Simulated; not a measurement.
V2CF2:
```xyz
5
Lattice="2.9862 0.0000 0.0000 -1.4931 2.5861 0.0000 0.0000 0.0000 35.0000" Properties=species:S:1:pos:R:3 pbc="T T F"
F      0.0000     1.7241    15.2002
V      1.4931     0.8620    16.4809
C      0.0000     0.0000    17.5000
V      0.0000     1.7241    18.5191
F      1.4931     0.8620    19.7998
```
The layer is periodic in x and y and isolated along z.

In-plane strain on the PBE-relaxed layer, atoms relaxed; PBE (plane waves, PAW). Strained cells keep their symmetry and size, so buckling under compression is not allowed; words on stability below refer to the unstrained layer.

| strain x / y (%) | ΔE (meV/atom) | tension xx (N/m) | tension yy (N/m) | thickness (Å) | work function (eV) |
|---|---|---|---|---|---|
| -4 / -4 | 40.4 | -11.36 | -11.36 | 4.76 | 5.29 |
| -2 / -2 | … | … | … | … | … |
| -1 / 0 | 0.8 | -1.70 | -0.77 | 4.62 | 5.33 |
| 0 / 0 | 0.0 | 0.00 | 0.00 | 4.60 | 5.34 |
| 1 / 0 | 0.8 | 1.60 | 0.72 | 4.58 | 5.35 |
| 2 / 2 | … | … | … | … | … |
| 4 / 4 | 33.7 | 7.71 | 7.71 | 4.44 | 5.40 |

Problem. Some entries are withheld; supply them.

Solution. 
- -2 / -2, ΔE (meV/atom): 9.6
- -2 / -2, tension xx (N/m): -5.23
- -2 / -2, tension yy (N/m): -5.23
- -2 / -2, thickness (Å): 4.68
- -2 / -2, work function (eV): 5.31
- 2 / 2, ΔE (meV/atom): 8.8
- 2 / 2, tension xx (N/m): 4.43
- 2 / 2, tension yy (N/m): 4.43
- 2 / 2, thickness (Å): 4.52
- 2 / 2, work function (eV): 5.38

Space group P-3m1 (M2XT2 MXene (fcc sites)-type). The layer was typed in or built on a layer type; whether it exists free-standing was not checked. The cell was relaxed with PBE under the symmetry of its start; its stability against distortions is not shown here. The workflow began spin-polarised and lost its moments, so all rows are for the non-magnetic state; whether an antiferromagnetic order lies lower is not shown here. No Hubbard U is applied.

Potentials: the later of the program's two PAW sets.
